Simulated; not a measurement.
# Property card for two-dimensional Zr₂F₂N

Zr₂F₂N:
```xyz
5
Lattice="3.2971 0.0000 0.0000 -1.6485 2.8553 0.0000 0.0000 0.0000 36.0000" Properties=species:S:1:pos:R:3 pbc="T T F"
F      0.0000     1.9036    15.5110
Zr     1.6485     0.9518    16.8382
N      0.0000     0.0000    18.0000
Zr     0.0000     1.9036    19.1618
F      1.6485     0.9518    20.4890
```
Free-standing layer in the xy plane with vacuum along z and no interaction between images.

Method: PBE in a plane-wave PAW code. Lattice and atoms are relaxed at this level; other levels are named.

### Structure

```yaml
In-plane lattice: a = 3.297 Å
distance_between_the_outermost_nuclei: 4.98 Å
```

### Electronic structure

```yaml
electronic_character: metallic
work_function: 3.59 eV
Gap with spin–orbit coupling: none
```

### Phonons

```yaml
highest_zone_centre_frequency: 605 cm⁻¹
Dynamical stability at Γ: no clearly imaginary mode
```

Space group P-3m1 (M2XT2 MXene (fcc sites)-type). The layer was typed in or built on a layer type; whether it exists free-standing was not checked. The PBE relaxation kept the symmetry of its start. The workflow began spin-polarised and lost its moments. As this level gives no gap, phonon frequencies hold no LO–TO term and depend on the k-mesh and smearing (Fermi–Dirac, 0.1 eV here). Spin–orbit coupling is left out wherever it is not named.

Potentials: the later of the program's two PAW sets.
